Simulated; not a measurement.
C:
```yaml
crystal:
  lattice:
    - [3.63903, 0.00000, 0.00000]
    - [0.00000, 3.63903, 0.00000]
    - [0.00000, 0.00000, 29.00000]
  atoms:
    - { symbol: C, position: [0.00000, 0.00000, 0.50000] }
    - { symbol: C, position: [0.50000, 0.50000, 0.50000] }
    - { symbol: C, position: [0.12997, 0.62997, 0.52079] }
    - { symbol: C, position: [0.87003, 0.37003, 0.52079] }
    - { symbol: C, position: [0.62997, 0.87003, 0.47921] }
    - { symbol: C, position: [0.37003, 0.12997, 0.47921] }
```
The layer is periodic in x and y and isolated along z.

Relaxed with PBE.

Q: Tabulate the total density of states from DFT-PBE with PAW potentials.

A: States/eV per cell of 6 atoms, means over 0.25 eV bins, energy of the bin centre from the valence-band maximum.

| E (eV) | total |
|---|---|
| -7.85 | 0.87 |
| -7.60 | 1.47 |
| -7.35 | 1.65 |
| -7.10 | 1.54 |
| -6.85 | 1.22 |
| -6.60 | 0.94 |
| -6.35 | 0.84 |
| -6.10 | 1.34 |
| -5.85 | 2.32 |
| -5.60 | 1.96 |
| -5.35 | 1.47 |
| -5.10 | 1.28 |
| -4.85 | 1.31 |
| -4.60 | 3.11 |
| -4.35 | 2.72 |
| -4.10 | 3.47 |
| -3.85 | 1.60 |
| -3.60 | 1.99 |
| -3.35 | 3.47 |
| -3.10 | 3.31 |
| -2.85 | 1.94 |
| -2.60 | 1.55 |
| -2.35 | 1.13 |
| -2.10 | 0.21 |
| -1.85 | 0.00 |
| -1.60 | 0.00 |
| -1.35 | 0.07 |
| -1.10 | 1.43 |
| -0.85 | 3.00 |
| -0.60 | 3.42 |
| -0.35 | 6.07 |
| -0.10 | 2.01 |
| 0.15 | 0.00 |
| 0.40 | 0.00 |
| 0.65 | 0.00 |
| 0.90 | 0.00 |
| 1.15 | 0.00 |
| 1.40 | 0.00 |
| 1.65 | 0.00 |
| 1.90 | 0.00 |
| 2.15 | 0.32 |
| 2.40 | 2.58 |
| 2.65 | 1.44 |
| 2.90 | 1.41 |
| 3.15 | 1.48 |
| 3.40 | 1.75 |
| 3.65 | 2.38 |
| 3.90 | 1.84 |
| 4.15 | 2.01 |
| 4.40 | 0.78 |
| 4.65 | 0.00 |
| 4.90 | 0.00 |
| 5.15 | 0.00 |
| 5.40 | 0.22 |
| 5.65 | 0.43 |
| 5.90 | 0.96 |

Space group P-42_1m (buckled pentagonal (penta-graphene)-type). The layer was typed in or built on a layer type; whether it exists free-standing was not checked. Symmetry was held in the PBE relaxation; whether a distortion lowers the energy is not shown.

Potentials: the later of the program's two PAW sets.
